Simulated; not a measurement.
Input file for the program:

Input:
```yaml
crystal:
  lattice:
    - [5.3160579061, 0.0, 0.0]
    - [-2.6580289531, 4.6038411947, 0.0]
    - [0.0, 0.0, 3.1934167881]
  atoms:
    - { symbol: Zr, position: [0.0, 0.0, 0.0] }
    - { symbol: Zr, position: [0.3333333333, 0.6666666667, 0.5] }
    - { symbol: Zr, position: [0.6666666667, 0.3333333333, 0.5] }
    - { symbol: O, position: [0.4049103293, 0.0, 0.0] }
    - { symbol: O, position: [0.5950896707, 0.5950896707, 0.0] }
    - { symbol: O, position: [0.0, 0.4049103293, 0.0] }
kpoints:
  mp_grid: { grid: [9, 9, 13] }
basis: { xc_grid: 2 }
hamiltonian:
  xc: pbe
  pseudopotentials: { paw: { folder: ./paw }, kind: paw }
scf:
  occupations: { method: gaussian, width: 0.05 }
relax:
  f_tol: 0.01
  max_steps: 60
  cell: { stress_tol: 0.015 }
output: { eigenvalues: true }
```

Output (shortened):

```
Pseudopotential: Zr, paw, valence charge 12
Pseudopotential: O, paw, valence charge 6
Functional definition: PBE
Crystal: 6 atoms, lattice volume = 78.157 Å³
Basis set: ecut = 420 eV, 1553 PW (Γ), exchange–correlation on 72×72×48 points (8 copies of the dense FFT grid, shifted against one another)
Bands: 33, of which v1, the nominal top of the filled ones, is band 27 counted from 1 (26 counted from 0)
Symmetry: 12 space group operations
Space group: P-62m (ITA 189), of the structure as read, at distance tolerance 4.3e-5 Å
k-points: 84 of 1053 (time reversal used)
SCF 1 converged in 8 iterations: F = -14262.372688 eV  dr2 = 4.07e-8
relax step   1: F+E_penalty+E_count = -14262.37268788 eV  Δ(F+E_penalty+E_count) = +0.000e0 eV  max|allowed force component| = 4.786e-3 eV/Å  Δτ_max = 0.0000 Å  P = +0.005 GPa  Ω = 78.157 Å³  (8 SCF iters, dr2 threshold 1.00e-7 eV, accepted)
Crystal: 6 atoms, lattice volume = 78.062 Å³
Basis set: ecut = 420 eV, 1529 PW (Γ), exchange–correlation on 72×72×48 points (8 copies of the dense FFT grid, shifted against one another)
SCF 2 converged in 5 iterations: F = -14262.372839 eV  dr2 = 2.92e-7
relax step   2: F+E_penalty+E_count = -14262.37283899 eV  Δ(F+E_penalty+E_count) = -1.511e-4 eV  max|allowed force component| = 2.264e-2 eV/Å  Δτ_max = 0.0057 Å  P = +0.107 GPa  Ω = 78.062 Å³  energy of the carried Pulay correction = +1.633e-4 eV  (5 SCF …
Crystal: 6 atoms, lattice volume = 78.138 Å³
SCF 3 converged in 9 iterations: F = -14262.373375 eV  dr2 = 2.04e-13
relax step   3: F+E_penalty+E_count = -14262.37337506 eV  Δ(F+E_penalty+E_count) = -6.872e-4 eV  max|allowed force component| = 4.439e-3 eV/Å  Δτ_max = 0.0022 Å  P = -0.005 GPa  Ω = 78.138 Å³  energy of the carried Pulay correction = +3.379e-5 eV  (9 SCF iters, accepted)
Crystal: 6 atoms, lattice volume = 78.139 Å³
SCF 4 converged in 5 iterations: F = -14262.373379 eV  dr2 = 2.60e-9
relax step   4: F+E_penalty+E_count = -14262.37337863 eV  Δ(F+E_penalty+E_count) = -3.566e-6 eV  max|allowed force component| = 5.197e-3 eV/Å  Δτ_max = 0.0008 Å  P = +0.005 GPa  Ω = 78.139 Å³  energy of the carried Pulay correction = +3.210e-5 eV  (5 SCF …
Crystal: 6 atoms, lattice volume = 78.136 Å³
SCF 5 converged in 5 iterations: F = -14262.373388 eV  dr2 = 6.10e-10
relax step   5: F+E_penalty+E_count = -14262.37338759 eV  Δ(F+E_penalty+E_count) = -8.962e-6 eV  max|allowed force component| = 8.004e-6 eV/Å  Δτ_max = 0.0005 Å  P = +0.001 GPa  Ω = 78.136 Å³  energy of the carried Pulay correction = +3.655e-5 eV  (5 SCF …
Crystal: 6 atoms, lattice volume = 78.136 Å³
SCF 6 converged in 5 iterations: F = -14262.373403 eV  dr2 = 2.17e-12
relax step   6: F+E_penalty+E_count = -14262.37340300 eV  Δ(F+E_penalty+E_count) = -1.541e-5 eV  max|allowed force component| = 2.208e-5 eV/Å  Δτ_max = 0.0000 Å  P = +0.001 GPa  Ω = 78.136 Å³  stress off target by 1.07e-2 GPa  SCF on the basis re-selected at …
SCF converged after 5 iterations
Stability not checked: this state was not tested for a lower state beside it, because too few of the mixer's solves of this state at the end of the SCF gave a …
Free energy (F): -14262.373403 eV
Harris-Foulkes:  -14262.373403 eV  (|F-HF|=3.64e-12)
Internal energy: -14262.373146 eV  (E = F + TS)
E sigma→0 (E₀):  -14262.373275 eV
Entropy (-TS):   -0.000257 eV (-0.043 meV/atom)
Fermi energy:    16.444199 eV
--- Per-component energies (eV) ---
  E_band       = -175.399712
  E_kinetic    = 1462.085247
  E_local      = -2444.707334  (includes V_loc(G=0)·N_el)
  E_nonlocal   = 378.555832
  E_hartree    = 834.836805
  E_xc         = -683.413366
  E_vxc        = -828.785986  (∫ρ·V_xc dr)
  E_paw        = -9379.275740  (= ΣΔE_a)
  E_vpaw       = -412.223295  (= ΣTr[D̂ρ^β])
  E_aug_tail   = 0.002202  (compensation charges beyond the density's cutoff)
  E_ewald      = -4430.456792
  E_smearing   = -0.000257  (= −TS)
  E_closure    = 0.000000  (closes the sum)
  Σ components = -14262.373403   (vs F -14262.373403, Δ=0.00e0)
--- Forces (eV/Å), atoms counted from 1 ---
  atom   1  Zr     0.00000000     0.00000000     0.00000000
  atom   2  Zr     0.00000000     0.00000000     0.00000000
  atom   3  Zr     0.00000000     0.00000000     0.00000000
  atom   4  O     -0.00002208     0.00000000     0.00000000
  atom   5  O      0.00001104     0.00001913     0.00000000
  atom   6  O      0.00001104    -0.00001913     0.00000000
  max |Σ_I F_I| component: 1.53e-16 eV/Å
--- Stress (GPa, compression-positive) ---
       -0.004252       0.000000       0.000000
        0.000000      -0.004252       0.000000
        0.000000       0.000000       0.010666
  P = ⅓ Tr σ = 0.0007 GPa (0.007 kbar)
--- Band table (eV; the first three rows and the last of 84) ---
  k-point 0: bands = ["-33.7624", "-33.6270", "-33.2715", "-12.3003", "-12.3003", "-11.7809", "-11.7809", "-11.6915", "-11.5000", "-11.3170", "-11.3170", "-10.8526", "-5.0409", "-3.5362", "-3.5362", "7.4911", "9.3467", "9.3467", "9.5132", "9.5132", "10.1654", …
  k-point 1: bands = ["-33.7587", "-33.6239", "-33.2692", "-12.2839", "-12.2839", "-11.7722", "-11.7722", "-11.7568", "-11.5379", "-11.3197", "-11.3197", "-10.8833", "-4.9578", "-3.5738", "-3.5738", "7.6127", "9.2458", "9.2458", "9.5861", "9.5861", "10.2059", …
  k-point 2: bands = ["-33.7483", "-33.6155", "-33.2628", "-12.2374", "-12.2374", "-11.9310", "-11.7474", "-11.7474", "-11.6416", "-11.3285", "-11.3285", "-10.9666", "-4.7338", "-3.6782", "-3.6782", "7.9539", "9.0893", "9.0893", "9.6407", "9.6407", "10.0260", …
  k-point 83: bands = ["-33.6362", "-33.6362", "-33.2318", "-12.4867", "-12.4867", "-12.0939", "-11.7187", "-11.7187", "-11.4856", "-11.4856", "-11.3628", "-11.3050", "-4.4190", "-3.7686", "-3.7686", "8.6668", "8.6668", "8.9266", "8.9266", "8.9591", "9.4712", …
--- Relaxed structure (5 steps of the walk, 4 accepted, 1 SCFs on fresh bases) ---
  F+E_penalty+E_count = -14262.37340300 eV   max|allowed force component| = 2.208e-5 eV/Å   (the final SCF, on the basis selected at the relaxed cell)
  cell:  # Å, volume = 78.1363 Å³
    - [5.307875435131225, 2.882313348344401e-11, 0.0]
    - [-2.6539377175905745, 4.596754966932611, 0.0]
    - [0.0, 0.0, 3.202439009262439]
  atoms:
    - { symbol: Zr, position: [0.0, 0.0, 0.0] }
    - { symbol: Zr, position: [0.3333333333333333, 0.6666666666666667, 0.5] }
    - { symbol: Zr, position: [0.6666666666666669, 0.3333333333333333, 0.5] }
    - { symbol: O, position: [0.4052852255486951, 0.0, 0.0] }
    - { symbol: O, position: [0.594714774451305, 0.5947147744513049, 0.0] }
    - { symbol: O, position: [2.7755575615628914e-17, 0.40528522554869506, 0.0] }
```

Cost: around 3 core-minutes (rough) on shared cores.

The start of the workflow was typed in or built on a structure type; neither database checked (COD, Materials Project) lists it. COD files the formula under space group No. 225, so this cell is another polymorph or a model. Its standing as an ambient phase is unchecked. The cell was relaxed with PBE under the symmetry of its start; its stability against distortions is not shown here. No spin polarisation was allowed. Scalar-relativistic: spin–orbit coupling is off unless named, which matters more the heavier the elements.

Potentials: the earlier of the program's two PAW sets.

The program is a plane-wave DFT code.
